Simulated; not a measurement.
One crystal and one scan (frozen-phonon scan) at two levels, PBE (plane waves to 420 eV, PAW, scalar-relativistic) and PBEsol (plane waves to 420 eV, PAW, scalar-relativistic), each from its own relaxed cell and on its own mesh. The cell shown is that of PBE.

Starting cell, hypothetical B (bcc, W type):

```yaml
crystal:
  lattice:
    - [-2.30666, 2.30666, 2.30666]
    - [1.15333, -1.15333, 1.15333]
    - [1.15333, 1.15333, -1.15333]
  atoms:
    - { symbol: B, position: [0.00000, 0.00000, 0.00000] }
    - { symbol: B, position: [0.50000, 0.00000, 0.00000] }
```

The atoms are displaced by Q × the pattern below (from a DFPT mode at N = (0.5, 0.0, 0.0), largest move 1; Q in Å), at fixed cell. (q is in reciprocal vectors of the primitive cell; the cell shown is doubled to hold the pattern.)

```json
[
 {"atom": "B1", "x": "0.000", "y": "0.707", "z": "-0.707"},
 {"atom": "B2", "x": "0.000", "y": "-0.707", "z": "0.707"}
]
```

B was placed on the bcc prototype; in this space group it isn't among the measured cells at hand, so it is a hypothetical phase, unless it forms under other conditions; the measured ambient cells at hand have space group No. 166. B was relaxed with its symmetry unable to fall. With partly filled bands, energies and forces of such displacements shift with the k mesh and the smearing. Percentages come from the unrounded values. Both scans cover Q from -0.660 to 0.660 Å.

Results of PBE:

```
Item                                                                                                                                                        Result
----------------------------------------------------------------------------------------  ------------------------------------------------------------------------
Lattice constant a (Å)                                                                                                                                       2.307
Energy at Q = 0.660 Å (meV/cell)                                                                                                                              -545
Depth of the well (fit) (meV/cell)                                                                                                                             777
Harmonic wavenumber from the curvature (finite differences) (cm⁻¹ (negative: imaginary))                                                                      -473
Space group of the distorted cell                                                                                                Cmcm (No. 63), lowered from Im-3m
Symmetry of the curve                                                                                                                even: the same for both signs
Shape of the curve                                                                        a double well: the undisplaced structure is a maximum between two minima
```

Problem. Estimate the PBEsol values.

Solution. 
| quantity | PBEsol | PBE − PBEsol |
|---|---|---|
| Lattice constant a (Å) | 2.297 | +0.010 (+0.4 %) |
| Energy at Q = 0.660 Å (meV/cell) | -462 | -83 (-18 %) |
| Depth of the well (fit) (meV/cell) | 751 | +26 (+3.5 %) |
| Harmonic wavenumber from the curvature (finite differences) (cm⁻¹ (negative: imaginary)) | -476 | +3 (+0.7 %) |

PBE gives the higher value for: lattice constant a; depth of the well. PBE gives the lower value for: energy at Q = 0.660 Å. They agree on: harmonic wavenumber from the curvature (within 1.5 %). Both give the same space group of the distorted cell: Cmcm (No. 63), lowered from Im-3m. Neither level is exact: the differences show how much the result hangs on the functional.

(A displaced cell: forces are minus the slopes of the energy, force constants its curvatures, and phonons follow from these.)
